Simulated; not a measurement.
# Two-dimensional NiSb$_{2}$Te$_{4}$, first-principles data

NiSb₂Te₄:
```xyz
7
Lattice="4.1567 0.0000 0.0000 -2.0784 3.5998 0.0000 0.0000 0.0000 47.0000" Properties=species:S:1:pos:R:3 pbc="T T F"
Te     0.0000     0.0000    28.6707
Sb     2.0784     1.1999    20.0457
Te     2.0784     1.1999    24.8697
Sb     0.0000     2.3999    26.9543
Te     0.0000     2.3999    22.1303
Ni     0.0000     0.0000    23.5000
Te     0.0000     0.0000    18.3293
```
The run is spin-polarised; directions of the spins, atom by atom: 0 0 0 0 0 ↑ 0.
Free-standing layer in the xy plane with vacuum along z and no interaction between images.

Method: plane-wave PAW r²SCAN+D4. Lattice and atoms are relaxed at this level; other levels are named.

Structure:

```yaml
In-plane lattice: a = 4.157 Å
distance_between_the_outermost_nuclei: 10.34 Å
```

Electronic structure:

```yaml
band_gap: 0.22 eV (indirect)
valence_band_maximum: on the K–Γ line, 55 % of the way from K
conduction_band_minimum: off the standard path, at k = (-0.089, 0.466, 0.000)
Ionisation potential (Kohn–Sham): 4.35 eV
Electron affinity (Kohn–Sham): 4.13 eV
Electron effective mass, in the valley off the standard path, at k = (-0.089, 0.466, 0.000): 0.19 along x, 0.87 along y (mₑ)
Hole effective mass, in the valley on the K–Γ line, 55 % of the way from K: 0.17 along x, 0.38 along y (mₑ)
```

Magnetism:

```yaml
magnetic_order: ferromagnetic
net_moment: 0.29 μB per atom
```

Charges:

```yaml
bader_charges: Te -0.45 to -0.36, Sb +0.61, Ni +0.39 e
```

Space group P-3m1 (MnBi2Te4-type). The layer was typed in or built on a layer type; whether it exists free-standing was not checked. Symmetry was held in the r²SCAN+D4 relaxation; its stability against distortions is not shown here. The final state is ferromagnetic, the only order run, not a proven ground state. The cell computed holds one magnetic atom, so no antiferromagnetic order was within reach. Other orbital occupations within this spin state were not tried. No Hubbard U is applied. Scalar-relativistic: spin–orbit coupling is off unless named, which matters more the heavier the elements.

Potentials: the later of the program's two PAW sets.
